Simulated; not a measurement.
Consider the following.

CoSi:
```cif
data_Co4Si4
_chemical_formula_sum 'Co4 Si4'
_space_group_name_H-M_alt 'P 1'
_space_group_IT_number 1
_cell_length_a 4.38260
_cell_length_b 4.38260
_cell_length_c 4.38260
_cell_angle_alpha 90.000
_cell_angle_beta 90.000
_cell_angle_gamma 90.000
loop_
_space_group_symop_operation_xyz
  'x, y, z'
loop_
_atom_site_label
_atom_site_type_symbol
_atom_site_fract_x
_atom_site_fract_y
_atom_site_fract_z
_atom_site_occupancy
Co1 Co 0.85431 0.64569 0.35431 1
Co2 Co 0.64569 0.35431 0.85431 1
Co3 Co 0.35431 0.85431 0.64569 1
Co4 Co 0.14569 0.14569 0.14569 1
Si1 Si 0.15640 0.34360 0.65640 1
Si2 Si 0.34360 0.65640 0.15640 1
Si3 Si 0.65640 0.15640 0.34360 1
Si4 Si 0.84360 0.84360 0.84360 1
```

This is the r²SCAN-relaxed structure.

All from the unnamed program at the r²SCAN level (PAW), unless another level is named. Predict the electronic character.

metallic (no gap).

Next, the formation energy from the elements (no fitted shifts)?

-478 meV/atom.

Predict the density of states at the Fermi level.

0.13 states/eV per atom (mean over ±0.08 eV).

Space group P2_13. The cell was relaxed with r²SCAN under the symmetry of its start. The run is not spin-polarised. The references are the lowest solids computed at this level, not always the standard phases.

Potentials: the earlier of the program's two PAW sets. The files were generated under PBE; for other functionals the program regenerates the frozen cores, and for LDA and PBEsol the local potential too.
